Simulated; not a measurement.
## Property card of a TaCrTe2Se2 sheet

The cell was found from a structure generator's guess, not taken from experiment.

Method: DFT PBE+D3(BJ), scalar-relativistic, plane waves, PAW. Settings: cutoff 420 eV, Γ-centred mesh 12×12×1 on the computed 6-atom cell, Gaussian smearing of 0.10 eV; collinear spin from starting moments 0.0 2.8 -0.1 -0.1 0.0 0.0 μB.

The sheet is periodic along a and b; c holds vacuum.

```yaml
crystal:
  periodic: [true, true, false]
  lattice:
    - [3.49241, 0.00000, 0.00000]
    - [-1.74620, 3.02451, 0.00000]
    - [0.00000, 0.00000, 44.73750]
  atoms:
    - { symbol: Ta, position: [0.66667, 0.33333, 0.34587] }
    - { symbol: Cr, position: [0.00000, 0.00000, 0.18788] }
    - { symbol: Te, position: [0.33333, 0.66667, 0.22675] }
    - { symbol: Te, position: [0.66667, 0.33333, 0.14877] }
    - { symbol: Se, position: [0.33333, 0.66667, 0.30886] }
    - { symbol: Se, position: [0.33333, 0.66667, 0.38309] }
```

Energies over the elements count from the elements' standard structures at the same level, with no fitted energy shifts.

| Item | Value |
| --- | --- |
| Layer group | p3m1 (No. 69) |
| In-plane cell | a = 3.492 Å, b = 3.492 Å, γ = 120.0° |
| Area per atom | 1.76 Å² |
| Thickness between the outermost nuclei | 10.48 Å |
| Energy over the elements | −0.41 eV/atom |
| Band gap over mesh and path | none (metal or semimetal) |
| Net moment per atom | 0.40 μB |
| Moment by site | Cr 2.6; Te -0.1 (×2) μB |
| Density of states at the Fermi level | 4.1 states/eV per cell |
| Löwdin character within 0.5 eV of the Fermi level | Ta 5d 35 %, Cr 3d 29 %, Te 5p 22 %, Se 4p 10 % |
| Bader charges (e) | Ta1 1.54, Cr2 0.80, Te3 -0.37, Te4 -0.40, Se5 -0.80, Se6 -0.77 |

The last run used collinear spin, a 12×12×1 mesh for its 6-atom cell and Gaussian smearing of 0.10 eV. These runs have no spin–orbit coupling, which can matter for Ta and Te. No Hubbard U is applied to the 3d shell of Cr. Another magnetic order may lie lower. Site moments count only spheres around the atoms; the net moment includes the space between them.

Cost: one of the runs behind this (6 atoms in its input, 3 SCF iterations), took 8.3 min on one thread of Intel Xeon at 2.7 GHz, with a peak memory of 1.6 GiB. Command: `dft run input.yaml --threads 1 --pin off --max-ram 2560MiB --backend cpu --events-out ev --progress --plain --runs-dir out`. The host was shared, and the program was a development build.
